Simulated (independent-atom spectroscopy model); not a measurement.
Calculated for a thin film: kinematic factor at the mean atomic weight, Rutherford cross section in the laboratory frame with L'Ecuyer screening, area = atoms × cross section. Energy loss, isotope splitting and nuclear resonances are left out, resolution is ideal, and atoms about as light as the ion give no peak. Conditions: 0.2 MeV ¹H ions, scattering angle 120°.

Problem. Which composition gives this spectrum?

```csv
energy (keV),relative intensity
128.9,8.4
165.5,97.6
179.6,74.6
188.5,100.0
```

In this model the signal per atom, relative to the largest, is 0.0169 for the peak at 128.9, 0.122 for the peak at 165.5, 0.373 for the peak at 179.6, 1.00 for the peak at 188.5.

A. Li₅VSi₂O₈
B. LiV₂Si₂O₈
C. Li₄V₃SiO₁₀
D. LiVSiO₅

Solution. A. Assignments: 128.9 Li, 165.5 O, 179.6 Si, 188.5 V. Intensity over signal per atom gives Li 8.4/0.0169 ≈ 500, O 97.6/0.122 ≈ 800, Si 74.6/0.373 ≈ 200, V 100.0/1.00 ≈ 100, in the ratio 5 : 8 : 2 : 1.
